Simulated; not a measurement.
**HfTi2Co9: course of a relaxation**

All numbers below come from an electronic-structure code, DFT r2SCAN, scalar-relativistic, plane waves, PAW. Settings: 500 eV cutoff, 12×12×6 k-mesh, Gaussian smearing of 0.10 eV, collinear spin.

What was changed: 1 of 3 Ti sites taken by Hf, cell and atoms relaxed.

With moments and this functional the run may sit in a state above the lowest one. Spin-orbit coupling is left out, which matters for the bands and energies of heavy elements.

Command:

```bash
dft run input.yaml --threads 2 --pin off --max-ram 5120MiB --backend cpu --events-out ev --progress --plain --runs-dir out
```

Input:

```yaml
crystal:
  lattice:
    - [0.0, -3.626290889, 3.626290889]
    - [-3.626290889, 3.626290889, 0.0]
    - [-3.626290889, -3.626290889, -3.626290889]
  atoms:
    - { symbol: Ti, position: [0.6666666667, 0.3333333333, 0.6666666667], spin: -0.7 }
    - { symbol: Hf, position: [0.3333333333, 0.6666666667, 0.3333333333], spin: -0.32 }
    - { symbol: Ti, position: [0.0, 0.0, 0.0], spin: -0.7 }
    - { symbol: Co, position: [0.8333333333, 0.6666666667, 0.3333333333], spin: 1.42 }
    - { symbol: Co, position: [0.5, 1.0, 0.0], spin: 1.42 }
    - { symbol: Co, position: [0.1666666667, 0.3333333333, 0.6666666667], spin: 1.42 }
    - { symbol: Co, position: [0.8333333333, 0.1666666667, 0.3333333333], spin: 1.42 }
    - { symbol: Co, position: [0.5, 0.5, 0.0], spin: 1.42 }
    - { symbol: Co, position: [0.1666666667, 0.8333333333, 0.6666666667], spin: 1.42 }
    - { symbol: Co, position: [0.3333333333, 0.1666666667, 0.3333333333], spin: 1.42 }
    - { symbol: Co, position: [0.0, 0.5, 1.0], spin: 1.42 }
    - { symbol: Co, position: [0.6666666667, 0.8333333333, 0.6666666667], spin: 1.42 }
basis:
  ecutwfc: 500
kpoints:
  mp_grid: { grid: [12, 12, 6] }
hamiltonian:
  xc: r2scan
scf:
  occupations: { method: gaussian, width: 0.1 }
output:
  forces: true
  stress: true
  eigenvalues: true
  populations: true
magnetization:
  spin_polarized: true
relax:
  adjacent_minimum: "off"
  f_tol: 0.015
  max_steps: 60
  cell: { stress_tol: 0.15 }
```

F is the free energy. Steps run on the plane waves of an earlier cell, but the last one, and at times one on the way, on a freshly chosen basis, so a repeated geometry can differ a little in energy.

Steps:

```tsv
step	F − F(1) (eV)	largest force component (eV/Å)	V (Å³/atom)	P (GPa)
1	0.0000	0.439	11.921	0.64
2	-0.0797	0.239	11.950	0.00
3	-0.1227	0.029	11.918	0.55
4	-0.1232	0.003	11.971	-0.31
5	-0.1236	0.002	11.953	-0.01
6	-0.1239	0.002	11.953	-0.01
```

Relaxed structure:

```
CELL_PARAMETERS angstrom
0.00000 -3.63073 3.63073
-3.63073 3.63073 0.00000
-3.62686 -3.62686 -3.62686
ATOMIC_POSITIONS crystal
Ti 0.66667 0.33333 0.65676
Hf 0.33333 0.66667 0.33333
Ti 0.00000 0.00000 0.00991
Co 0.83333 0.66667 0.33333
Co 0.50407 0.00814 0.99234
Co 0.16260 0.32520 0.67433
Co 0.83333 0.16667 0.33333
Co 0.50407 0.49593 0.99234
Co 0.16260 0.83740 0.67433
Co 0.33333 0.16667 0.33333
Co 0.99186 0.49593 0.99234
Co 0.67480 0.83740 0.67433
```

It takes space group P-3m1 (No. 164, trigonal). The conventional cell has a = 5.135 Å, b = 5.135 Å, c = 6.282 Å, α = 90.00°, β = 90.00°, γ = 120.00°. Ti (site symmetry 3m) has 12 Co at 2.51 to 2.57 Å as nearest neighbours. Around Hf (site symmetry -3m) lie 12 Co at 2.57 to 2.63 Å. Co (site symmetry 2/m) is surrounded by 2 Ti at 2.51 Å and 2 Hf at 2.57 Å and 8 Co at 2.57 to 2.59 Å. Around Co (site symmetry m) lie 8 Co at 2.50 to 2.63 Å and 3 Ti at 2.56 to 2.57 Å and 1 Hf at 2.63 Å.

The run converged. The run took 19 min on 2 threads of Oxide Virtual Turin-like Processor (Zen 5), with other jobs on the host, peak memory 3.4 GiB.